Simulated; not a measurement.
SnC:
```yaml
crystal:
  lattice:
    - [3.55331, 0.00000, 0.00000]
    - [-1.77666, 3.07726, 0.00000]
    - [0.00000, 0.00000, 5.81787]
  atoms:
    - { symbol: Sn, position: [0.33333, 0.66667, 0.00025] }
    - { symbol: C, position: [0.66667, 0.33333, 0.12475] }
    - { symbol: Sn, position: [0.66667, 0.33333, 0.50025] }
    - { symbol: C, position: [0.33333, 0.66667, 0.62475] }
```

x, y and z are the axes in which the lattice vectors are written.

Question: Give the high-frequency dielectric tensor and the Born effective charge tensors of the independent atoms from DFPT, DFT-PBEsol with PAW potentials.

Answer: 
ε∞:
```
9.68  0.00  0.00
0.00  9.68  0.00
0.00  0.00  10.1
```
Z* of atom 1 (Sn), rows: field, columns: displacement, in e:
```
2.78  0.00  0.00
0.00  2.78  0.00
0.00  0.00  3.02
```
Z* of atom 2 (C), rows: field, columns: displacement, in e:
```
-2.78   0.00   0.00
 0.00  -2.78   0.00
 0.00   0.00  -3.02
```

Space group P6_3mc (wurtzite). The start of the workflow was typed in or built on a structure type; neither database checked (COD, Materials Project) lists it. Its standing as an ambient phase is unchecked. The cell was relaxed with PBEsol under the symmetry of its start; whether a distortion lowers the energy is not shown. Its formation energy is positive at this level, so the cell may be metastable or incomplete. Scalar-relativistic: spin–orbit coupling is off unless named, which matters more the heavier the elements.

Potentials: the earlier of the program's two PAW sets. The files were generated under PBE; for other functionals the program regenerates the frozen cores, and for LDA and PBEsol the local potential too.
